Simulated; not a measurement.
Task: Li (fcc (Cu type), space group No. 225) is relaxed with the unnamed program at the PBEsol level (PAW). What lattice parameters of the conventional cell result?

Result: a = 4.322 Å.

Space group Fm-3m (fcc (Cu type)). The workflow started from a Materials Project entry (that database holds measured and hypothetical structures alike); the Crystallography Open Database files this formula in space group No. 225, but the cells were not matched. It is not the phase usual at ambient conditions (space group No. 229). Symmetry was held in the PBEsol relaxation; whether a distortion lowers the energy is not shown.

Potentials: the earlier of the program's two PAW sets. The files were generated under PBE; for other functionals the program regenerates the frozen cores, and for LDA and PBEsol the local potential too.
